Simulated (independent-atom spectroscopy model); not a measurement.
Simulated: specular X-ray reflectivity by Parratt recursion with Névot-Croce roughness and Henke factors; no beam divergence or background; θ is the grazing angle of incidence, not 2θ. Photon energy 8047.8 eV (λ = 1.5406 Å).

Q: A film of LiNbO₃ lies on GaN (density 6.15 g/cm³, roughness 0.18 nm). What thickness, density and surface roughness give this curve?

(θ (°), log₁₀ R): (0.100, -0.01), (0.150, -0.02), (0.200, -0.03), (0.250, -0.05), (0.300, -0.13), (0.350, -1.22), (0.400, -1.11), (0.450, -1.49), (0.500, -2.14), (0.550, -2.56), (0.600, -2.30), (0.650, -2.25), (0.700, -2.42), (0.750, -2.81), (0.800, -3.26), (0.850, -3.16), (0.900, -2.96), (0.950, -2.97), (1.000, -3.16), (1.050, -3.54), (1.100, -3.84), (1.150, -3.63), (1.200, -3.46), (1.250, -3.48), (1.300, -3.68), (1.350, -4.04), (1.400, -4.25), (1.450, -4.02), (1.500, -3.86), (1.550, -3.88), (1.600, -4.07), (1.650, -4.42), (1.700, -4.58), (1.750, -4.34), (1.800, -4.19), (1.850, -4.20), (1.900, -4.40), (1.950, -4.73), (2.000, -4.86), (2.050, -4.63), (2.100, -4.47), (2.150, -4.49), (2.200, -4.67), (2.250, -4.99), (2.300, -5.11), (2.350, -4.88), (2.400, -4.72), (2.450, -4.73), (2.500, -4.91), (2.550, -5.21)

A: The curve was made with thickness 14.6 nm, density 4.39 g/cm³ and roughness 0.1 nm. In a fit the fringe spacing fixes the thickness, the fringe contrast the density (the film is lighter than the substrate, whose critical angle can dominate), and the decay at high angle the roughness. Three successive clear minima on this grid, from 1.7° to 2.3°, give λ/(2Δsin θ) ≈ 15 nm without a refraction correction.
